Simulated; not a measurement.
Input and command of a calculation (plane waves; scalar-relativistic PAW potentials unless the input names others):

```yaml
crystal:
  lattice:
    - [-2.8961191698, 2.8961191698, 2.8961191698]
    - [2.8961191698, -2.8961191698, 2.8961191698]
    - [2.8961191698, 2.8961191698, -2.8961191698]
  atoms:
    - { symbol: S, position: [0.0, 0.0, 0.0] }
    - { symbol: O, position: [0.2961451545, 0.2961451545, 0.2961451545], spin: 0.4 }
    - { symbol: O, position: [0.7038548455, 0.0, 0.0], spin: 0.4 }
    - { symbol: O, position: [0.0, 0.0, 0.7038548455], spin: 0.4 }
    - { symbol: O, position: [0.0, 0.7038548455, 0.0], spin: 0.4 }
basis:
  ecutwfc: 420
kpoints:
  mp_grid: { grid: [10, 10, 10] }
hamiltonian:
  xc: pbe
scf:
  occupations: { method: gaussian, width: 0.1 }
  mixing: { algorithm: anderson, beta: 0.001, ndim: 1 }
  max_iter: 50
output:
  forces: true
  eigenvalues: true
  stress: true
magnetization:
  spin_polarized: true
```

```bash
dft run input.yaml --threads 1 --pin off --max-ram 2560MiB --backend cpu --events-out ev --progress --plain --runs-dir out
```

Abridged log:
```
Basis set: ecut = 420 eV, 1865 PW (Γ), exchange–correlation on 72×72×72 points (8 copies of the dense FFT grid, shifted against one another)
Bands: 21, of which v1, the nominal top of the filled ones, is band 15 counted from 1 (14 counted from 0)
Symmetry: 24 space group operations
k-points: 47 of 1000 (time reversal used)
SCF iter   1: F=—  HF=-3165.688860 eV  |F-HF|=—  |Δ(HF+E_count)|=         —  Δρ=4.83e-2 (↑4.83e-2 ↓3.48e-2) dr2=4.54e0  dr2_m=2.76e-1  M=2.000 μB ∫|m|=2.072 μB  β_m=1.00  ethr=3.10e-3  ⟨swp⟩=5.5  Hψ=11344  notcnv=0
SCF iter   2: F=—  HF=-3165.704353 eV  |F-HF|=—  |Δ(HF+E_count)|=   1.55e-2  Δρ=4.08e-2 (↑4.08e-2 ↓3.59e-2) dr2=4.52e0  dr2_m=1.54e-2  M=2.000 μB ∫|m|=2.122 μB  β_m=1.00  ethr=3.10e-3  ⟨swp⟩=1.4  Hψ=2768  notcnv=0
SCF iter   3: F=—  HF=-3165.683984 eV  |F-HF|=—  |Δ(HF+E_count)|=   2.04e-2  Δρ=4.01e-2 (↑4.01e-2 ↓3.62e-2) dr2=4.49e0  dr2_m=7.05e-3  M=2.000 μB ∫|m|=2.133 μB  β_m=1.00  ethr=3.10e-3  ⟨swp⟩=1.0  Hψ=1880  notcnv=0
SCF iter   4: F=—  HF=-3165.675060 eV  |F-HF|=—  |Δ(HF+E_count)|=   8.92e-3  Δρ=3.98e-2 (↑3.98e-2 ↓3.63e-2) dr2=4.47e0  dr2_m=6.07e-3  M=2.000 μB ∫|m|=2.135 μB  β_m=1.00  ethr=3.10e-3  ⟨swp⟩=1.0  Hψ=1880  notcnv=0
SCF iter   5: F=—  HF=-3165.668122 eV  |F-HF|=—  |Δ(HF+E_count)|=   6.94e-3  Δρ=3.97e-2 (↑3.97e-2 ↓3.62e-2) dr2=4.44e0  dr2_m=5.86e-3  M=2.000 μB ∫|m|=2.136 μB  β_m=1.00  ethr=3.10e-3  ⟨swp⟩=1.0  Hψ=1880  notcnv=0
SCF iter   6: F=—  HF=-3165.661593 eV  |F-HF|=—  |Δ(HF+E_count)|=   6.53e-3  Δρ=3.96e-2 (↑3.96e-2 ↓3.62e-2) dr2=4.42e0  dr2_m=5.79e-3  M=2.000 μB ∫|m|=2.136 μB  β_m=1.00  ethr=3.10e-3  ⟨swp⟩=1.0  Hψ=1880  notcnv=0
SCF iter   7: F=—  HF=-3165.655193 eV  |F-HF|=—  |Δ(HF+E_count)|=   6.40e-3  Δρ=3.95e-2 (↑3.95e-2 ↓3.61e-2) dr2=4.40e0  dr2_m=5.75e-3  M=2.000 μB ∫|m|=2.136 μB  β_m=1.00  ethr=3.10e-3  ⟨swp⟩=1.0  Hψ=1880  notcnv=0
SCF iter   8: F=—  HF=-3165.648845 eV  |F-HF|=—  |Δ(HF+E_count)|=   6.35e-3  Δρ=3.94e-2 (↑3.94e-2 ↓3.60e-2) dr2=4.38e0  dr2_m=5.72e-3  M=2.000 μB ∫|m|=2.136 μB  β_m=1.00  ethr=3.10e-3  ⟨swp⟩=1.0  Hψ=1880  notcnv=0
   ...
SCF iter  43: F=—  HF=-3165.448627 eV  |F-HF|=—  |Δ(HF+E_count)|=   5.18e-3  Δρ=3.64e-2 (↑3.64e-2 ↓3.34e-2) dr2=3.67e0  dr2_m=4.57e-3  M=2.000 μB ∫|m|=2.139 μB  β_m=0.00  ethr=3.10e-3  ⟨swp⟩=1.0  Hψ=1880  notcnv=0
SCF iter  44: F=—  HF=-3165.443480 eV  |F-HF|=—  |Δ(HF+E_count)|=   5.15e-3  Δρ=3.63e-2 (↑3.63e-2 ↓3.33e-2) dr2=3.65e0  dr2_m=4.54e-3  M=2.000 μB ∫|m|=2.139 μB  β_m=0.00  ethr=3.10e-3  ⟨swp⟩=1.0  Hψ=1880  notcnv=0
SCF iter  45: F=—  HF=-3165.438364 eV  |F-HF|=—  |Δ(HF+E_count)|=   5.12e-3  Δρ=3.63e-2 (↑3.63e-2 ↓3.33e-2) dr2=3.63e0  dr2_m=4.50e-3  M=2.000 μB ∫|m|=2.139 μB  β_m=0.00  ethr=3.10e-3  ⟨swp⟩=1.0  Hψ=1880  notcnv=0
SCF iter  46: F=—  HF=-3165.433278 eV  |F-HF|=—  |Δ(HF+E_count)|=   5.09e-3  Δρ=3.62e-2 (↑3.62e-2 ↓3.32e-2) dr2=3.61e0  dr2_m=4.46e-3  M=2.000 μB ∫|m|=2.139 μB  β_m=0.00  ethr=3.10e-3  ⟨swp⟩=1.0  Hψ=1880  notcnv=0
SCF iter  47: F=—  HF=-3165.428222 eV  |F-HF|=—  |Δ(HF+E_count)|=   5.06e-3  Δρ=3.61e-2 (↑3.61e-2 ↓3.31e-2) dr2=3.60e0  dr2_m=4.43e-3  M=2.000 μB ∫|m|=2.140 μB  β_m=0.00  ethr=3.10e-3  ⟨swp⟩=1.0  Hψ=1880  notcnv=0
SCF iter  48: F=—  HF=-3165.423189 eV  |F-HF|=—  |Δ(HF+E_count)|=   5.03e-3  Δρ=3.60e-2 (↑3.60e-2 ↓3.31e-2) dr2=3.58e0  dr2_m=4.39e-3  M=2.000 μB ∫|m|=2.140 μB  β_m=0.00  ethr=3.10e-3  ⟨swp⟩=5.9  Hψ=9194  notcnv=0
SCF iter  49: F=—  HF=-3165.418192 eV  |F-HF|=—  |Δ(HF+E_count)|=   5.00e-3  Δρ=3.59e-2 (↑3.59e-2 ↓3.30e-2) dr2=3.56e0  dr2_m=4.36e-3  M=2.000 μB ∫|m|=2.140 μB  β_m=0.00  ethr=3.10e-3  ⟨swp⟩=3.0  Hψ=8255  notcnv=0
SCF iter  50: F=—  HF=-3165.413225 eV  |F-HF|=—  |Δ(HF+E_count)|=   4.97e-3  Δρ=3.59e-2 (↑3.59e-2 ↓3.29e-2) dr2=3.54e0  dr2_m=4.32e-3  M=2.000 μB ∫|m|=2.140 μB  β_m=0.00  ethr=3.10e-3  ⟨swp⟩=3.0  Hψ=8256  notcnv=0
```

Task: Find the fault.

Result: The fault is mixing far too weak (scf.mixing: not typed → {"algorithm": "anderson", "beta": 0.001, "ndim": 1}, the first being the value of the sound run). Setting it back cures it. The log, from which this was withheld above, says: «Error: did not converge after 50 iterations: dr2 = 3.54e0 (threshold 1.00e-7), under the density mixer `anderson`; raise `scf.max_iter`, which need not help a stalled SCF, or adjust the mixing (`scf.mixing`) or, under a smearing, its width (`scf.occupations.width`, in either direction: another width is another result); this SCF holds its density and magnetisation to the symmetry operations that it keeps …» The run stopped without converging. A reference run on usual settings, whose relaxation ended at this geometry, converged, and the end of its own relaxation has pressure 0.04 GPa, largest force 0.002 eV/Å, no gap on the mesh.

Time: 24 s on 1 thread of Intel(R) Xeon(R) 6975P-C (Granite Rapids) (shared host), peak memory 0.41 GiB.